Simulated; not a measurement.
CdSiN$_{2}$: computed property card

CdSiN2:
```
CdSiN2
1.0
    1.44697     0.83541     5.46550
   -1.44697     0.83541     5.46550
    0.00000    -1.67082     5.46550
Cd Si N
1 1 2
Direct
  0.00000   0.00000   0.00000
  0.50000   0.50000   0.50000
  0.77374   0.77374   0.77374
  0.22626   0.22626   0.22626
```

Space group R-3m (No. 166); conventional cell a = b = 2.8939 Å, c = 16.3965 Å, α = β = 90.00°, γ = 120.00°.

Method: PBEsol (plane waves, PAW). Geometry: relaxed at this level of theory. Other levels are named where they apply.

**Cell and energy**

| Quantity | Result |
|---|---|
| Volume per atom | 9.91 Å³ |
| Density | 7.06 g/cm³ |
| Formation energy from the elements (no fitted shifts) | -258 meV/atom |

**Electronic structure**

| Quantity | Result |
|---|---|
| Band gap | 1.26 eV (indirect) |
| Valence-band maximum | on the Γ–S0 line, 59 % of the way from Γ (k = 0.000, 0.201, -0.201 in fractions of the reciprocal vectors) |
| Conduction-band minimum | at Γ |
| Smallest direct gap on the standard path | 2.02 eV |
| Electron effective mass | 0.14, 0.31, 0.31 mₑ (principal values) |
| Hole effective mass | 0.32, 0.95, 1.6 mₑ (principal values) |

**Mechanics**

| Property | Value |
|---|---|
| Bulk modulus (Birch–Murnaghan fit) | 217 GPa |
| Pressure derivative B′ | 4.8 |
| Elastic constants (relaxed ions, GPa) | C11 = 445, C12 = 128, C13 = 100, C14 = -12.5, C33 = 417, C44 = 40.5 |
| Mechanical stability | stable (all eigenvalues of C positive) |
| Hill bulk and shear moduli | 218 and 92.5 GPa |
| Young's modulus | 243 GPa |
| Poisson's ratio | 0.31 |
| Debye temperature from the elastic constants | 562 K |

**Dielectric response**

| Property | Result |
|---|---|
| Electronic dielectric constant ε∞ (DFPT) | 7.71 (xx = yy), 11.5 (zz) |
| Static dielectric constant ε0 (ions relaxed, cell fixed) | 65.7 (xx = yy), 25.6 (zz) |
| Born charges (a third of the trace) | Cd +2.54, Si +3.96, N -3.25 e |

**Phonons**

| Quantity | Value |
|---|---|
| Highest zone-centre frequency (without LO–TO term) | 673 cm⁻¹ |
| Zone-centre stability | no imaginary mode at Γ |

The start of the workflow was typed in or built on a structure type; neither database checked (COD, Materials Project) lists it. Its standing as an ambient phase is unchecked. Symmetry was held in the PBEsol relaxation. The references are the lowest solids computed at this level, not always the standard phases (solids in place of the gases). Scalar-relativistic: spin–orbit coupling is off unless named, which matters more the heavier the elements.

Potentials: the earlier of the program's two PAW sets. The files were generated under PBE; for other functionals the program regenerates the frozen cores, and for LDA and PBEsol the local potential too.
